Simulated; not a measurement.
**Property card for SbSI**

SbSI:
```xyz
12
Lattice="9.1952 0.0000 0.0000 0.0000 4.0026 0.0000 -0.0388 0.0000 9.9277" Properties=species:S:1:pos:R:3 pbc="T T T"
Sb     0.7682     3.0019     8.5609
Sb     8.3882     1.0006     1.3669
Sb     3.7812     3.0019     3.5898
Sb     5.3752     1.0006     6.3379
S      7.7122     3.0019     9.6644
S      1.4442     1.0006     0.2634
S      6.0222     3.0019     4.7124
S      3.1342     1.0006     5.2154
I      0.4643     3.0019     3.3461
I      8.6921     1.0006     6.5816
I      4.0814     3.0019     8.3049
I      5.0750     1.0006     1.6228
```

Space group P2_1/m (No. 11); conventional cell a = 9.1952 Å, b = 4.0026 Å, c = 9.9278 Å, α = 90.00°, β = 90.22°, γ = 90.00°.

Method: plane-wave PAW LDA. The cell and atoms are relaxed at this level. Other levels are named where they apply.

**Cell and energy**

```
Property                                                       Value
-----------------------------------------------------  -------------
Volume per atom                                             30.45 Å³
Density                                                   5.10 g/cm³
Formation energy from the elements (no fitted shifts)  -0.31 eV/atom
```

**Electronic structure**

```
Quantity                                                                                                                        Value
----------------------------------------  -------------------------------------------------------------------------------------------
Band gap                                                                                                           1.20 eV (indirect)
Valence-band maximum                      off the standard path, at k = (0.240, -0.115, 0.000) in fractions of the reciprocal vectors
Conduction-band minimum                    off the standard path, at k = (0.328, 0.000, 0.427) in fractions of the reciprocal vectors
Smallest direct gap on the standard path                                                                                      1.42 eV
Electron effective mass                                                                         0.19, 0.36, 2.4 mₑ (principal values)
Hole effective mass                                                                            0.46, 0.65, 0.98 mₑ (principal values)
HSE06 gap on the LDA cell                                                                                                     1.88 eV
```

The first step of the workflow began from a Materials Project structure, measured or hypothetical; it is not the known orthorhombic phase of SbSI (space group No. 62), whose chains are packed differently, so the values above are those of another polymorph and not of the ordinary material. The cell lies within 0.08 Å of space group Pnma (the same group as the known phase, but with another packing), so the lower symmetry may be a remainder of the relaxation. The cell was relaxed with LDA under the symmetry of its start; whether a distortion lowers the energy is not shown. The references are the lowest solids computed at this level, not always the standard phases. Scalar-relativistic: spin–orbit coupling is off unless named, which matters more the heavier the elements.

Potentials: the later of the program's two PAW sets.
